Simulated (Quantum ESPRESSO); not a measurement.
## Kohn-Sham bands of ZnSe (wurtzite)

```xyz
4
Lattice="3.9968 0.0000 0.0000 -1.9984 3.4614 0.0000 0.0000 0.0000 6.5695" Properties=species:S:1:pos:R:3 pbc="T T T"
Zn     1.9984    -1.1538     0.0034
Zn    -1.9984     1.1538    -3.2814
Se     1.9984    -1.1538     2.4602
Se    -1.9984     1.1538    -0.8246
```

Cell from Materials Project (mp-380), symmetrised, no further relaxation. COD (Crystallography Open Database) has the formula in 2 space groups, this one among them (matched by group alone). Method: PBEsol plane waves in Quantum ESPRESSO 7.5 (PseudoDojo norm-conserving files, 69 Ry, spinors with spin-orbit coupling), Bloch states on a 4×4×4 mesh through Γ, Wannier90 4.0.1. Density: 12×12×6 mesh, cold smearing 0.01 Ry.

Energies are relative to the valence-band maximum; weights are on the orthonormalised atomic waves of the pseudopotential files, averaged over the group. 72 electrons a cell are treated as valence.

```tsv
bands	from (eV)	to (eV)	filling	weight on atomic waves
1–4	-125.10	-125.10	filled	?
5–8	-81.47	-81.47	filled	?
9–16	-78.40	-78.40	filled	?
17–24	-47.64	-47.63	filled	?
25–36	-46.75	-46.74	filled	?
37–40	-13.46	-12.38	filled	?
41–60	-6.83	-5.94	filled	?
61–72	-5.46	0.00	filled	?
```

Task: Which atomic shells make up each group?

Result: 
- 1–4, weight on atomic waves: Zn 3s 100 %
- 5–8, weight on atomic waves: Zn 3p 100 %
- 9–16, weight on atomic waves: Zn 3p 100 %
- 17–24, weight on atomic waves: Se 3d 100 %
- 25–36, weight on atomic waves: Se 3d 100 %
- 37–40, weight on atomic waves: Se 4s 86 %, Zn 4s 10 %
- 41–60, weight on atomic waves: Zn 3d 95 %, Se 4p 4 %
- 61–72, weight on atomic waves: Se 4p 78 %, Zn 4s 9 %, Zn 3d 8 %

The Kohn-Sham gap over both meshes and the path is 1.09 eV.
